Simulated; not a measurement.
Convergence of Y3Mg with the occupation rule

The calculation used an electronic-structure code, DFT PBE, scalar-relativistic, plane waves, PAW.

```
Y Mg
1.0
     0.00000    3.91855    3.91855
     3.91855    0.00000    3.91855
     3.91855    3.91855    0.00000
Y Mg
3 1
Direct
  0.50000 0.50000 0.50000
  0.25000 0.25000 0.25000
  0.75000 0.75000 0.75000
  0.00000 0.00000 0.00000
```

| Quantity | Value |
| --- | --- |
| plane-wave cutoff | 420 eV |
| Γ-centred k-mesh | 10×10×10 |
| spin treatment | unpolarised |

The atoms stay fixed while the occupation rule is varied. ΔE is the energy extrapolated to zero smearing, less that of the reference run (10×10×10 Γ-centred mesh, Gaussian smearing 0.1 eV). The cell isn't necessarily relaxed at this level. Pressure is positive in compression.

```csv
"rule, width (eV)",ΔE (meV/atom),"ΔF, free energy (meV/atom)",P (GPa)
Gaussian 0.1,0.00,0.00,-0.09
Gaussian 0.01,-0.17,4.02,-0.08
Gaussian 0.3,-1.81,-31.0,0.04
Fermi–Dirac 0.02,-0.10,3.05,-0.10
Fermi–Dirac 0.05,-0.17,-2.76,-0.08
Fermi–Dirac 0.5,-51.5,-545,1.91
Methfessel–Paxton 0.01,-0.17,4.05,-0.08
Methfessel–Paxton 0.2,0.32,4.33,-0.13
Methfessel–Paxton 0.5,0.02,3.44,-0.13
cold 0.01,-0.17,4.05,-0.08
cold 0.05,-0.15,3.99,-0.10
cold 0.3,-4.42,-4.28,-0.11
tetrahedron,0.10,4.32,-0.07
```

Run times: 13 timed runs behind this (PBE single point; inputs of 4 atoms) took 3.8 to 5.3 s of wall time each (median 4.1 s), on 2 threads (processor not recorded). The program was a development build.
